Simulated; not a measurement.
La:
```
La
1.0
    3.57408     0.00000     0.00000
   -1.78704     3.09524     0.00000
    0.00000     0.00000     5.90496
La
2
Direct
  0.33333   0.66667   0.25000
  0.66667   0.33333   0.75000
```

Relaxed with LDA. Special points in fractions of this cell's reciprocal vectors: Γ (0.000, 0.000, 0.000); M (0.500, 0.000, 0.000); K (0.333, 0.333, 0.000); A (0.000, 0.000, 0.500); L (0.500, 0.000, 0.500); H (0.333, 0.333, 0.500).

List the band energies nearest the Fermi level at these points for the unnamed program at the LDA level (PAW).

In eV from the Fermi level; about four levels below and three above (degenerate sets whole), none deeper than 8.9 eV; points with the same levels are listed once.

```csv
k,below,above
Γ,-3.07 -1.87,0.99 1.44 1.44
M,-1.89 -1.37 -1.20,1.41 1.42 1.47
K,-1.59,0.37 0.37 0.62
A,-1.73 -1.73,0.68 0.68 1.52 1.52 1.52 1.52
L,-1.88 -1.88 -0.61 -0.61,1.66 1.66 1.90 1.90
H,-0.79 -0.79 -0.22 -0.22,1.24 1.24 1.59 1.59
```

Space group P6_3/mmc (hcp (Mg type)). The workflow started from an entry of the Crystallography Open Database (COD). Its sites differ from those of the usual phase in this space group: another stacking or structure type. Symmetry was held in the LDA relaxation; its stability against distortions is not shown here. Scalar-relativistic: spin–orbit coupling is off unless named, which matters more the heavier the elements.

Potentials: the earlier of the program's two PAW sets. The files were generated under PBE; for other functionals the program regenerates the frozen cores, and for LDA and PBEsol the local potential too.
